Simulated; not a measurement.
BeS (zinc blende, F-43m) under volume change, plane-wave PAW LDA, scaled uniformly.

```json
[
 {"V (Å³/atom)": "12.549", "E − E(relaxed) (meV/atom)": "41.2", "P (GPa)": "11.49", "gap on the k-mesh (eV)": "2.59"},
 {"V (Å³/atom)": "12.963", "E − E(relaxed) (meV/atom)": "[?]", "P (GPa)": "[?]", "gap on the k-mesh (eV)": "[?]"},
 {"V (Å³/atom)": "13.377", "E − E(relaxed) (meV/atom)": "4.1", "P (GPa)": "3.28", "gap on the k-mesh (eV)": "2.75"},
 {"V (Å³/atom)": "13.790", "E − E(relaxed) (meV/atom)": "0.0", "P (GPa)": "-0.01", "gap on the k-mesh (eV)": "2.83"},
 {"V (Å³/atom)": "14.204", "E − E(relaxed) (meV/atom)": "[?]", "P (GPa)": "[?]", "gap on the k-mesh (eV)": "[?]"},
 {"V (Å³/atom)": "14.618", "E − E(relaxed) (meV/atom)": "14.5", "P (GPa)": "-5.34", "gap on the k-mesh (eV)": "2.95"},
 {"V (Å³/atom)": "15.031", "E − E(relaxed) (meV/atom)": "31.1", "P (GPa)": "-7.48", "gap on the k-mesh (eV)": "3.00"}
]
```

Some entries are withheld; supply them.


- 12.963, E − E(relaxed) (meV/atom): 17.4
- 12.963, P (GPa): 7.09
- 12.963, gap on the k-mesh (eV): 2.68
- 14.204, E − E(relaxed) (meV/atom): 3.8
- 14.204, P (GPa): -2.86
- 14.204, gap on the k-mesh (eV): 2.89

What does a third-order Birch–Murnaghan fit give for V₀, B₀ and B′?

V₀ = 13.79 Å³/atom, B₀ = 102 GPa, B′ = 3.8.

How does the gap respond to pressure near equilibrium?

dE_g/d ln V ≈ 2.3 eV, so dE_g/dP = −(dE_g/d ln V)/B₀ ≈ -22 meV/GPa (for the gap sampled on this mesh).

The cell was relaxed with LDA under the symmetry of its start.

Potentials: the earlier of the program's two PAW sets. The files were generated under PBE; for other functionals the program regenerates the frozen cores, and for LDA and PBEsol the local potential too.
